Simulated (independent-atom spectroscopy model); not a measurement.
# X-ray reflectivity of TiO₂ / Cu / V / Si

Calculated: specular X-ray reflectivity by Parratt recursion with Névot-Croce roughness and Henke factors; no beam divergence or background; θ is the grazing angle of incidence, not 2θ. Photon energy 10000 eV; layers from the top.

| layer | density (g/cm³) | thickness (nm) | roughness of its top (nm) |
| --- | --- | --- | --- |
| TiO₂ | 3.96 | 54.4 | 0.22 |
| Cu | 8.14 | 2.01 | 0.3 |
| V | 5.97 | 48.1 | 0.39 |
| Si | 2.33 | substrate | 0.67 |

(θ (°), log₁₀ R): (0.060, -0.01), (0.070, -0.01), (0.080, -0.01), (0.090, -0.01), (0.100, -0.01), (0.110, -0.02), (0.120, -0.02), (0.130, -0.02), (0.140, -0.02), (0.150, -0.03), (0.160, -0.03), (0.170, -0.03), (0.180, -0.04), (0.190, -0.04), (0.200, -0.05), (0.210, -0.07), (0.220, -0.11), (0.230, -0.28), (0.240, -0.38), (0.250, -0.65), (0.260, -0.80), (0.270, -0.49), (0.280, -1.21), (0.290, -1.56), (0.300, -0.95), (0.310, -1.02), (0.320, -1.39), (0.330, -2.30), (0.340, -1.54), (0.350, -1.36), (0.360, -1.26), (0.370, -2.03), (0.380, -2.37), (0.390, -2.00), (0.400, -1.64), (0.410, -1.46), (0.420, -1.96), (0.430, -3.42), (0.440, -2.33), (0.450, -2.11), (0.460, -1.70), (0.470, -1.79), (0.480, -2.72), (0.490, -2.92), (0.500, -2.50), (0.510, -2.19), (0.520, -1.88), (0.530, -2.07), (0.540, -3.19), (0.550, -2.93), (0.560, -2.60), (0.570, -2.36), (0.580, -2.09), (0.590, -2.26), (0.600, -3.26), (0.610, -3.03), (0.620, -2.66), (0.630, -2.55), (0.640, -2.32), (0.650, -2.41)

The reflectivity stays below one half from 0.24° on. Away from its ends the grid shows 8 minima deeper than 0.02 in log₁₀ R, and log₁₀ R is -2.4 at 0.65°. Above the critical angle this step would barely resolve the fastest fringes.
